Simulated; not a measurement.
## CmTl (NaTl-type structure)

Computed with an electronic-structure code (plane waves, PAW, 420 eV cutoff): LDA, scalar-relativistic, collinear spin, Γ-centred 8×8×8 mesh, 0.05 eV Gaussian smearing. The datasets are the program's generated set soft_2.

```xyz
4
Lattice="0.0000 3.7450 3.7450 3.7450 0.0000 3.7450 3.7450 3.7450 0.0000" Properties=species:S:1:pos:R:3 pbc="T T T"
Cm    5.6175    5.6175    5.6175
Cm    3.7450    3.7450    3.7450
Tl    0.0000    0.0000    0.0000
Tl    1.8725    1.8725    1.8725
```

The cell came from substitution into a structure type; no database entry of this phase was matched, which doesn't show that none exists.

Magnetic state: ferromagnetic, site spin moments Cm 6.77 μB.

Cell and atoms are those of this level's equilibrium.

Path: Γ–X–U | K–Γ–L–W–X, with Γ = (0.000, 0.000, 0.000), X = (0.500, 0.000, 0.500), U = (0.625, 0.250, 0.625), K = (0.375, 0.375, 0.750), L = (0.500, 0.500, 0.500), W = (0.500, 0.250, 0.750) in reciprocal vectors of the calculation's cell.

Bands as a text map, energy in eV from the Fermi level (dashes), each leg drawn with the same width, + spin up, o spin down, # both:
```
  5.57 |  #oo +      +++o o++o       ##oo####           
  5.14 |## +oo       ooo++###########o   +   o          
  4.71 |  #o##    ooo    #+o#        +oooo+#  ooooooo   
  4.29 | + #+ooooooooo++# #++++  +++#++++##o#oo      ooo
  3.86 |++#+++      ##ooo#o##++++    +    o# #o         
  3.43 |   +++######o        o    oo+ ####++#o##########
  3.00 | o   ++oooo +++++#++     o   o   +#o+++     oooo
  2.57 |o +   o  ++###+++o# + ooo ++o      ##o###ooo    
  2.14 |   ooo+###o##oooo oo +   + oo ++++   ##oo#######
  1.71 | +o ooo+++++    o#ooo +   o  #    +####+++++++++
  1.29 |#oooo +    ##### ###ooo##ooo#oooooo###oooooo    
  0.86 |oo####o##########o###oooooo##oooooooo##ooo######
  0.43 |oooo###ooooooooo####oooooo#oo#ooooo#######oooooo
  0.00 |+++++-ooooooo###oo#o#+++++###o#oo##o##oooooooooo
 -0.43 |##+ #oo    ##oooo  ##o####   ++++++#oo####oo    
 -0.86 |  o# +   o#ooo   ++++#   #        #++++   ++#o  
 -1.29 |######+###o   +++    ####o#      #           +##
 -1.71 |   +oooooo######    o#   +##o####            ooo
 -2.14 |++  + ++++o     ##### +++  +###o######    oo#+++
 -2.57 |+++++++++++###+++++#+++++++++++++#++++####++++++
 -3.00 |++++++++++++++###+#+++++++++++++++####++++++++++
 -3.43 |##++++++++++++++ #++++###+++++++++++++++++++++++
 -3.86 |++              +++  o+++o         ++           
 -4.29 |  o                  +   +o                     
 -4.71 |  +o                #     +o                    
 -5.14 |   +               o       +                    
 -5.57 |    #             o+        #                   
 -6.00 |     #           o+          #                  
        Γ      X      UK       Γ       L       W       X
```

Task: By these bands, is it a metal or an insulator, and if it has a gap, where are the band edges on this path?

Result: A metal: bands cross the Fermi level.

Without a U the 5f levels of Cm lie too near the Fermi level, so their share of the states there, and what hangs on it, is overstated. Spin–orbit coupling, which matters for such heavy elements, is left out. The run wasn't fully tested for a lower electronic state. The program found that the saved state from which it went on wasn't the lowest. Site moments are of spin, integrated over atomic spheres. No antiparallel order was tried.

Time and hardware: the run behind this (4 atoms in its input, 2 SCF iterations) took 44 s of wall time on 4 threads (processor not recorded). The program was a development build.
